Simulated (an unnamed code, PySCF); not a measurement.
Question: Name substances whose values fall in all of these windows: dipole moment 0.81 to 1.2 D (PBE/def2-TZVPD, PySCF); atomisation energy 300 to 430 kcal/mol (CCSD(T)/CBS(cc-pV(Q+d)Z,cc-pV(5+d)Z) + [CCSDT(Q) - CCSD(T)]/cc-pV(D+d)Z + core + X2C, the unnamed code).

Answer: One answer among several that fit: 

```tsv
substance	dipole moment	atomisation energy	conditions
CHCl3 (SMILES ClC(Cl)Cl)	1.03 D	346.4 kcal/mol	gas phase, geometry PBE-D3(BJ)/def2-SVP; electronic, to ground-state atoms. No spin-orbit coupling
```

Stability and synthesis are not judged here.
